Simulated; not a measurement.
GaAs (zinc blende, F-43m) at seven volumes, DFT-LDA with PAW potentials, scaled uniformly. One row is withheld.

| V (Å³/atom) | P (GPa) |
|---|---|
| 20.005 | 8.73 |
| 20.664 | 5.32 |
| 21.324 | 2.44 |
| 21.983 | 0.00 |
| 22.643 | -2.05 |
| 23.302 | ? |
| 23.962 | -5.18 |

Problem. Fit the shown pressures and predict the withheld one.

Solution. Third-order Birch–Murnaghan: P = (3/2)B₀(x^(7/2) − x^(5/2))[1 + (3/4)(B′ − 4)(x − 1)] with x = (V₀/V)^(2/3). Least squares on the six rows gives V₀ = 21.985 Å³/atom, B₀ = 73.92 GPa, B′ = 4.76. At V = 23.302, x = 0.9620 and P = -3.75 GPa. The run itself gave -3.78 GPa.

The cell was relaxed with LDA under the symmetry of its start.

Potentials: the earlier of the program's two PAW sets. The files were generated under PBE; for other functionals the program regenerates the frozen cores, and for LDA and PBEsol the local potential too.
